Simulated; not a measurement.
Hypothetical AlAs (wurtzite), energy against volume

hypothetical AlAs (wurtzite)

```cif
data_Al2As2
_chemical_formula_sum 'Al2 As2'
_space_group_name_H-M_alt 'P63mc'
_space_group_IT_number 186
_space_group_name_Hall 'P 6c -2c'
_cell_length_a 4.00540
_cell_length_b 4.00540
_cell_length_c 6.58887
_cell_angle_alpha 90.000
_cell_angle_beta 90.000
_cell_angle_gamma 120.000
loop_
_atom_site_label
_atom_site_type_symbol
_atom_site_symmetry_multiplicity
_atom_site_Wyckoff_symbol
_atom_site_fract_x
_atom_site_fract_y
_atom_site_fract_z
_atom_site_occupancy
Al1 Al 2 b 0.33333 0.66667 0.49977 1
As1 As 2 b 0.33333 0.66667 0.12543 1
```

Equation-of-state scan: isotropic scaling of the cell above, V₀ being its volume. The atoms relax within the cell's symmetry.

These are r2SCAN (plane waves to 500 eV, PAW, scalar-relativistic) values and carry that method's errors. k mesh 10×10×6 (Γ-centred), Fermi-Dirac smearing 0.05 eV. The energy includes the smearing's −TS. Stress and pressure are positive under compression. With the shape held, the modulus is that of even scaling; a crystal free to change shape is softer. AlAs was placed on the wurtzite prototype; in this space group it isn't among the measured cells at hand, so it is a hypothetical phase, unless it forms under other conditions; the measured ambient cells at hand have space group No. 216. AlAs was relaxed with its symmetry unable to fall. ΔE is measured from the relaxed starting cell.

```
V (Å³/cell)  ΔE (meV/atom)  P (GPa)
-----------  -------------  -------
86.05                 21.7     5.34
86.97                 14.8     4.33
87.88                  9.3     3.37
88.80                  5.1     2.46
89.71                  2.2     1.60
90.63                  0.6     0.78
91.54                  0.0     0.00
92.46                  0.5    -0.74
93.38                  2.1    -1.44
94.29                  4.6    -2.10
95.21                  8.1    -2.73
96.12                 12.4    -3.33
97.04                 17.6    -3.90
```

Read from the data:

- Pressure at the smallest volume = 5.34 GPa
- Energy cost of the largest compression = 21.7 meV/atom
- Energy cost of the largest expansion = 17.6 meV/atom
- Bulk modulus at fixed cell shape B₀ (third-order Birch-Murnaghan fit) = 75.7 GPa
- Pressure derivative B₀′ (fit) = 4.2
- Equilibrium volume of the fit = 22.89 Å³/atom
- Pressure for 5 % compression (fit) = 4.3 GPa

(A scan under strain: stresses follow from slopes of the energy per volume, elastic moduli from its curvatures.)
